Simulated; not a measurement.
**¹⁷O NMR of the central transition in Cd5B3SO8F**

Cell: a diffraction structure from the COD, relaxed with PBE at fixed cell and then changed (atom 13 (O) replaced by S, ions relaxed).

```xyz
18
Lattice="4.0285 -7.9830 0.0000 4.0285 7.9830 0.0000 -0.6021 0.0000 3.3940" Properties=species:S:1:pos:R:3 pbc="T T T"
Cd    1.4880   -0.1847    2.5775
Cd    6.8793   -1.9293    0.2938
Cd    6.8294    1.8161    0.3047
Cd    3.5688   -2.6249    1.3698
Cd    3.7759    2.8957    1.4382
B     4.4958   -4.6456    2.8094
B     4.8103    4.8256    2.8433
B     4.6238   -0.0671    1.6087
O     5.2072   -3.4604    0.0486
O     5.4738    3.6654    0.1636
O     5.4120   -1.1776    1.8038
O     5.1815    1.1872    1.7893
S     1.8671    2.1744    2.8768
O     1.8498   -2.2914    2.8178
O     3.3270   -0.2703    1.2273
O     3.3965   -5.0266    2.1232
O     3.6506    5.1429    2.1616
F     0.1678   -0.0296    0.6056
```

Atoms are numbered from 1 in the order listed; like atoms form one site, named after its first atom.

Computed with an electronic-structure code: DFT, PBE, plane waves and PAW, scalar-relativistic, 420 eV cutoff, Γ-centred 3×3×6 k-points, Fermi–Dirac smearing 0.02 eV.

¹⁷O has I = 5/2 and Q = -25.58 mb (Pyykkö 2018); at 21.1 T its Larmor frequency is ν₀ = 121.8 MHz. Only the quadrupole interaction is simulated: positions count from each site's isotropic chemical shift, and J coupling is left out, as are shift anisotropy and dipolar coupling, which fast spinning averages.

Q: What does the ¹⁷O spectrum (fast magic-angle spinning) show for each site?

A: 

| site | first shell | C_Q (MHz) | η | P_Q (MHz) | δ_QIS (ppm) | breadth (kHz) |
| --- | --- | --- | --- | --- | --- | --- |
| O9 | 1 B at 1.35 Å, 3 Cd at 2.26–2.46 Å | 3.18 | 0.61 | 3.37 | -4.59 | 1.29 |
| O10 | 1 B at 1.36 Å, 3 Cd at 2.26–2.51 Å; also 1 Cd at 2.97 Å | 3.90 | 0.64 | 4.15 | -6.97 | 1.96 |
| O11 | 1 B at 1.38 Å, 3 Cd at 2.21–2.38 Å | 3.87 | 0.35 | 3.95 | -6.29 | 1.77 |
| O12 | 1 B at 1.38 Å, 3 Cd at 2.24–2.31 Å | 2.81 | 0.70 | 3.03 | -3.71 | 1.04 |
| O14 | 1 B at 1.38 Å, 3 Cd at 2.15–2.27 Å | 2.33 | 0.89 | 2.62 | -2.79 | 0.758 |
| O15 | 1 B at 1.37 Å, 3 Cd at 2.28–2.39 Å; also 1 Cd at 3.20 Å | 3.95 | 0.72 | 4.28 | -7.40 | 2.07 |
| O16 | 1 B at 1.35 Å, 2 Cd at 2.23–2.28 Å; also 1 Cd at 2.52 Å | 4.55 | 0.12 | 4.56 | -8.42 | 2.28 |
| O17 | 1 B at 1.38 Å, 3 Cd at 2.23–2.36 Å; also 1 Cd at 3.27 Å | 4.51 | 0.27 | 4.57 | -8.43 | 2.35 |

δ_QIS = −(ν_Q²/30ν₀²)[I(I+1) − 3/4](1 + η²/3) × 10⁶ ppm with ν_Q = 3|C_Q|/[2I(2I−1)]; it falls as 1/B₀² in ppm, and the breadth as 1/B₀ in kHz.

The substituted crystal keeps its parent's cell, where the PBE pressure is 12 GPa, so with PBE the cell would grow if it were relaxed. Without spin–orbit coupling (the program notes it for Cd) the gradients can shift by some per cent, and by up to a factor of two, as the program warns.

The relaxation (9 steps) took 8.4 min of wall time (15 min of CPU time) and 0.98 GiB at its peak, on 2 threads of Intel Xeon Processor @ 2.50GHz (Skylake/Cascade Lake) (x86_64; 62 cores open to the job, memory cap 5.0 GiB, no GPU), a shared host with a load of 0.9 a core.
